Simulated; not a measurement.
Gd:
```
Gd
1.0
    3.64024     0.00000     0.00000
   -1.82012     3.15254     0.00000
    0.00000     0.00000     5.90793
Gd
2
Direct
  0.33333   0.66667   0.75000
  0.66667   0.33333   0.25000
```
Starting moments (μB, in the order of the atoms Gd Gd): 7.9 7.9.

Relaxed with r²SCAN. Special points in fractions of this cell's reciprocal vectors: Γ (0.000, 0.000, 0.000); M (0.500, 0.000, 0.000); K (0.333, 0.333, 0.000); A (0.000, 0.000, 0.500); L (0.500, 0.000, 0.500); H (0.333, 0.333, 0.500).

### Question
List the band energies nearest the Fermi level at these points for DFT-r²SCAN with PAW potentials.

### Answer
In eV from the Fermi level; about four levels below and three above (degenerate sets whole), none deeper than 8.9 eV; points with the same levels are listed once.

```tsv
k	below	above
Γ ↑	-5.70 -5.70 -5.60 -3.00	0.38 1.14 1.15 1.15
M ↑	-2.77 -2.08 -1.59 -0.49	0.58 0.99 1.55
K ↑	-1.70 -1.70 -1.33 -0.54	0.29 0.29 2.08
A ↑	-4.15 -4.15 0.00 0.00	1.09 1.09 1.09 1.09
L ↑	-2.50 -2.50 -1.01 -1.01	1.12 1.12 2.43 2.43
H ↑	-0.68 -0.68 -0.61 -0.61	2.36 2.36 4.32 4.32
Γ ↓	-4.10 -1.10	1.14 1.18 1.26
M ↓	-1.03 -0.70 -0.60	1.15 1.24 1.32
K ↓	-0.74 -0.21	0.85 0.85 1.22 1.22
A ↓	-2.58 -2.58	1.04 1.04 1.29 1.29
L ↓	-1.37 -1.37	0.81 0.81 1.25 1.25
H ↓	-0.31 -0.31	0.25 0.25 1.31 1.31
```

Space group P6_3/mmc (hcp (Mg type)). Symmetry was held in the r²SCAN relaxation. Spin order of the final state: ferromagnetic, chosen from 3 collinear starts compared on coarse meshes (ties went to the first, and starts can fall back to one state), not a proven ground state. Textbook magnetic order: ferromagnetic. The 4f shell is in the valence, and the state reached may lie above the lowest one. Other orbital occupations within this spin state were not tried. No Hubbard U is applied. Spin–orbit coupling is left out wherever it is not named.

Potentials: the later of the program's two PAW sets.
